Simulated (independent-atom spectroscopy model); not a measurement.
DySiCu: photoelectron survey

Material: DySiCu, density 7.645 g/cm³ (from a cell in the Crystallography Open Database). Simulated without chemical shifts from Dirac-Slater cross sections, dipole angular factors and TPP-2M paths; analyser transmission is flat. The TPP-2M gap parameter is set to 0, which shortens the paths if the solid is an insulator. Listed are full shells bound by more than 14 eV, with kinetic energy above 150 eV and area above 1 % of the strongest (a doublet is listed only if both partners pass the cuts on binding and kinetic energy, and then whole if its stronger partner passes 1 %); Auger lines and the 2s levels of N, O and F are left out, and shallow levels are bands in real solids.

Conditions: photon energy 1486.7 eV, 54.7° between source and analyser.

| binding energy (eV) | assignment | relative intensity |
| --- | --- | --- |
| 26.3 | Dy 5p | 6.0 |
| 49.9 | Dy 5s | 2.1 |
| 75.1 | Cu 3p3/2 | 11.7 |
| 77.3 | Cu 3p1/2 | 6.1 |
| 99.2 | Si 2p3/2 | 3.8 |
| 99.8 | Si 2p1/2 | 1.9 |
| 122.5 | Cu 3s | 6.7 |
| 149.7 | Si 2s | 6.6 |
| 153.6 | Dy 4d | 78.1 |
| 293.2 | Dy 4p3/2 | 26.2 |
| 333.5 | Dy 4p1/2 | 11.7 |
| 414.2 | Dy 4s | 9.4 |
| 932.7 | Cu 2p3/2 | 59.9 |
| 952.3 | Cu 2p1/2 | 30.2 |
| 1096.7 | Cu 2s | 16.0 |
| 1292.0 | Dy 3d5/2 | 100.0 |
| 1333.0 | Dy 3d3/2 | 62.7 |
